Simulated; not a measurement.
# AuCu3-type YbMg3

The computed numbers are results of PBE, scalar-relativistic (no spin polarisation) in a plane-wave PAW code at 420 eV, Γ-centred 8×8×8 mesh, 0.05 eV Gaussian smearing; PAW files: the program's generated set soft_2.

```
Yb Mg
1.0
     4.72166    0.00000    0.00000
     0.00000    4.72166    0.00000
     0.00000    0.00000    4.72166
Yb Mg
1 3
Direct
  0.00000 0.00000 0.00000
  0.00000 0.50000 0.50000
  0.50000 0.50000 0.00000
  0.50000 0.00000 0.50000
```

The cell came from substitution into a structure type; no database entry of this phase was matched, which doesn't show that none exists.

The cell is relaxed to zero pressure at this level.

The cell has space group Pm-3m (read at 0.01 Å). In it the stress is 0.00, 0.00, 0.00, 0.00, 0.00, 0.00 GPa and the largest force component 0.000 eV/Å. Each change below starts from this cell, without further relaxation. Stress is in GPa, positive in compression, in the order xx, yy, zz, yz, xz, xy; energies are counted from the cell above and are free energies with the smearing's entropy, which match forces and stress in a metal.

Task: What happens when atom 1 (Yb) is moved by 0.20 Å along z?

Result: The energy changes by 84.2 meV per cell, and the force on it along the shift is -0.844 eV/Å (−F/u = 4.22 eV/Å²). Stress: 0.27, 0.27, 0.21, 0.00, 0.00, 0.00.
```
atom  Fx (eV/Å)     Fy      Fz
 Yb1      0.000  0.000  -0.844
 Mg2      0.000  0.000   0.383
 Mg3      0.000  0.000   0.078
 Mg4      0.000  0.000   0.383
```
In a harmonic crystal the energy would rise by −½F·u = ½ × 4.22 × 0.20² eV = 84.4 meV, which matches.

Task: One atom was moved along a Cartesian axis, and these forces appeared. Which atom, and about how far?
```tsv
atom	Fx (eV/Å)	Fy	Fz
Yb1	0.000	0.000	0.048
Mg2	0.000	0.000	0.071
Mg3	0.000	0.000	-0.189
Mg4	0.000	0.000	0.071
```

Result: Atom 3 (Mg) is moved by 0.12 Å along z; the energy changes by 11.3 meV per cell.

Task: What stress follows from an engineering strain of 3 % in xz, atoms carried along?

Result: 0.05, 0.02, 0.05, 0.00, -0.81, 0.00 GPa; the energy changes by 8.0 meV per cell.
The change of the stress over the strain gives a clamped-atom stiffness of about 27 GPa for this component.
In a harmonic crystal the energy would rise by V(½Cε² − σ₀ε), with σ₀ the stress of the unstrained cell, = 7.9 meV, which matches.

Task: What stress follows from an engineering strain of -1 % in xz, atoms carried along?

Result: 0.01, 0.00, 0.01, 0.00, 0.27, 0.00 GPa; the energy changes by 0.9 meV per cell.
The change of the stress over the strain gives a clamped-atom stiffness of about 27 GPa for this component.

Task: All atoms and the cell are disturbed at random:
```xyz
4
Lattice="4.7626 -0.0181 -0.0074 -0.0181 4.7315 0.0094 -0.0074 0.0094 4.7045" Properties=species:S:1:pos:R:3 pbc="T T T"
Yb    0.0076    0.0049   -0.0082
Mg    0.0194    2.3259    2.3098
Mg    2.3267    2.3417    0.0616
Mg    2.3833    0.0502    2.3433
```
Give the energy change, the stress and the forces.

Result: 20.9 meV per cell; stress -0.19, -0.13, -0.03, -0.13, 0.03, 0.19 GPa.
```tsv
atom	Fx (eV/Å)	Fy	Fz
Yb1	-0.092	-0.115	-0.040
Mg2	-0.065	0.152	0.144
Mg3	0.155	0.078	-0.130
Mg4	0.002	-0.115	0.026
```

Task: All atoms and the cell are disturbed at random:
```
CELL_PARAMETERS angstrom
4.74755 0.03092 -0.00648
0.03092 4.71949 0.02707
-0.00648 0.02707 4.66002
ATOMIC_POSITIONS crystal
Yb 0.97364 0.00295 0.01589
Mg 0.03799 0.49252 0.47886
Mg 0.50879 0.48006 0.00983
Mg 0.47958 0.02447 0.49542
```
Give the energy change, the stress and the forces.

Result: 171.0 meV per cell; stress 0.76, 1.19, 0.72, -0.33, 0.00, -1.01 GPa.
```
atom  Fx (eV/Å)      Fy      Fz
 Yb1      0.495  -0.275  -0.521
 Mg2     -0.397   0.205   0.442
 Mg3     -0.261   0.402  -0.154
 Mg4      0.162  -0.333   0.234
```

Without a U the 4f levels of Yb lie too near the Fermi level, so their share of the states there, and what hangs on it, is overstated. These numbers lack spin–orbit coupling. Spin polarisation wasn't allowed in this run, so with an open shell this may not be the ground state.

Timing: 7 timed runs behind this (PBE single point; inputs of 4 atoms) took 9.1 to 48 s of wall time each (median 16 s), on 2 threads of Arm Neoverse V2. Launch command: `dft run input.yaml --threads 2 --pin off --max-ram 2662MiB --backend cpu --events-out ev --progress --plain --runs-dir out`. The hosts were shared, and the program was a development build.
